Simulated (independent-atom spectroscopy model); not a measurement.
**Angle-resolved photoemission from 1.8 nm ZrN on InP**

Simulated: angle-resolved photoelectron peak ratio of a uniform film on a substrate, with effective attenuation lengths from TPP-2M inelastic mean free paths (nominal band gaps) corrected for elastic scattering by the single-scattering albedo, Dirac-Hartree-Slater cross sections, magic-angle geometry in the dipole approximation. Angles are from the surface normal. Film ZrN (6.86 g/cm³) on InP (4.81 g/cm³), photon energy 1253.6 eV, peaks Zr 3p3/2 (film) and In 3d5/2 (substrate).

Attenuation lengths: 1.38 nm for the film peak in the film, 1.24 nm for the substrate peak in the film and 1.61 nm in the substrate.

The ratio is R = R∞·[1 − exp(−d/(L_f cos θ))]/exp(−d/(L_s cos θ)), with L_f and L_s the first two lengths and R∞ = 0.5783 the ratio of the bulk signals, which holds the third.

| emission angle (°) | film/substrate ratio |
| --- | --- |
| 0 | 1.80 |
| 10 | 1.86 |
| 20 | 2.04 |
| 30 | 2.41 |
| 40 | 3.15 |
| 45 | 3.80 |
| 50 | 4.82 |
| 55 | 6.54 |
